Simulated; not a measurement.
NiF$_{2}$ (rutile, P4_2/mnm) under volume change, the unnamed program at the PBE level (PAW), shape and atoms relaxed at each volume.

```csv
V (Å³/atom),E − E(relaxed) (meV/atom),P (GPa),gap on the k-mesh (eV)
10.460,37.6,12.76,1.44
10.805,15.7,7.74,1.40
11.150,3.7,3.53,1.37
11.495,0.0,0.00,1.34
11.840,3.3,-2.93,1.31
12.185,12.2,-5.32,1.27
12.529,25.8,-7.22,1.24
```

Q: What does a third-order Birch–Murnaghan fit give for V₀, B₀ and B′?

A: V₀ = 11.50 Å³/atom, B₀ = 106 GPa, B′ = 5.3.

Q: How does the gap respond to pressure near equilibrium?

A: dE_g/d ln V ≈ -1.1 eV, so dE_g/dP = −(dE_g/d ln V)/B₀ ≈ 10 meV/GPa (for the gap sampled on this mesh).

The workflow started from an entry of the Crystallography Open Database (COD). Whether it is the stable phase at ambient conditions was not checked. Symmetry was held in the PBE relaxation, as lowered by the spin order; its stability against distortions is not shown here. The final state is antiferromagnetic, chosen from 5 collinear starts compared on coarse meshes (ties went to the first, and starts can fall back to one state), not a proven ground state. No Hubbard U is applied.

Potentials: the later of the program's two PAW sets.
